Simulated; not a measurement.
An input:

Input:
```yaml
crystal:
  lattice:
    - [1.9621507452, 1.1328482609, 6.3967232345]
    - [-1.9621507452, 1.1328482609, 6.3967232345]
    - [0.0, -2.2656965218, 6.3967232345]
  atoms:
    - { symbol: Si, position: [0.9388053954, 0.9388053954, 0.9388053954] }
    - { symbol: Si, position: [0.0611946046, 0.0611946046, 0.0611946046] }
    - { symbol: Ge, position: [0.435974421, 0.435974421, 0.435974421] }
    - { symbol: Ge, position: [0.564025579, 0.564025579, 0.564025579] }
kpoints:
  mp_grid: { grid: [8, 8, 8] }
hamiltonian:
  xc: r2scan
  pseudopotentials: { paw: { folder: ./paw }, kind: paw }
scf:
  occupations: { method: gaussian, width: 0.01 }
relax:
  f_tol: 0.002
  max_steps: 60
  cell: { stress_tol: 0.008 }
output: { eigenvalues: true }
```

How many symmetry operations and irreducible k-points will the run report?

12 operations, 65 of 512 k-points.

With a cutoff of 500 eV, how many plane waves at Γ?

2135.

It took very roughly 60 core-seconds on shared server cores.

Space group R-3m. The start of the workflow was typed in or built on a structure type; neither database checked (COD, Materials Project) lists it. Whether it is the stable phase at ambient conditions was not checked. The cell was relaxed with r²SCAN under the symmetry of its start; its stability against distortions is not shown here.

Potentials: the earlier of the program's two PAW sets. The files were generated under PBE; for other functionals the program regenerates the frozen cores, and for LDA and PBEsol the local potential too.

The program is a plane-wave DFT code.
